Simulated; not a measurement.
Th$_{3}$Ge$_{2}$, a known structure type with other elements, at an estimated volume

```
CELL_PARAMETERS angstrom
8.09384 0.01414 0.05186
0.01414 7.96512 -0.01458
0.02736 -0.00769 4.38875
ATOMIC_POSITIONS crystal
Th 0.00537 0.99852 0.00931
Th 0.51952 0.46441 0.99309
Th 0.17337 0.68556 0.51916
Th 0.32664 0.17979 0.46099
Th 0.80375 0.28843 0.52257
Th 0.67283 0.79780 0.56276
Ge 0.37840 0.92345 0.97683
Ge 0.09822 0.37645 0.00712
Ge 0.62015 0.10927 0.02074
Ge 0.90057 0.62794 0.97525
```

Level: PBE, no spin polarisation; 420 eV; 3×3×4 (shifted by 0.5, 0.5, 0.5 steps) mesh; gaussian occupations (width 0.0404 eV); the program, fixed geometry.

(1) Metal or insulator?

(2) Which element gives electrons and which takes them?

(3) Describe some of the short contacts.

(4) What is the formation energy?

(5) Is the cell too large or too small?

(6) Where is the largest force?

Origin: a known structure type with other elements, at an estimated volume, so it need not be a known compound. Caveats: the k mesh is coarse if the cell is a metal; atoms or cell far from equilibrium.

## Answers

(1) It is a metal, with about 9.8 states/eV a cell as the mean within 0.25 eV of the Fermi level, mostly Th d (67 %) and Th f (18 %).

(2) Bader charges in e: Th +0.50 to +1.07, Ge -1.33 to -1.27. In the mean Th gives up most and Ge takes most.

(3) Ge–Ge at 2.47 Å: least valence density 0.43 e/Å³ and ELF 0.56 there. Th–Ge at 2.93 Å: least valence density 0.29 e/Å³ and ELF 0.30 there. Th–Th at 3.37 Å: least valence density 0.20 e/Å³ and ELF 0.17 there. Both are smooth PAW fields, read partly inside the augmentation spheres.

(4) -0.51 eV an atom against the elements' usual phases (free molecules for gases, crystals otherwise, with no correction for O₂ or N₂), so it is bound against them; other compounds may still compete. Relaxing would lower it.

(5) The pressure is -2.3 GPa (compression positive), so with the atoms held at these fractions the cell would first shrink; the forces are large, so a full relaxation may end otherwise. The principal stresses -4.6, -1.8, -0.6 GPa differ, so its shape would change too.

(6) The largest is on Ge7: 2.14 eV/Å, components (-0.61, -2.05, 0.01). It makes 143° with the line to a nearest neighbour, Ge9 at 2.47 Å, pointing away from it.

Cost: the run behind this (10 atoms in its input) needed 97 s of wall time on one thread (processor not recorded). The program was a development build.
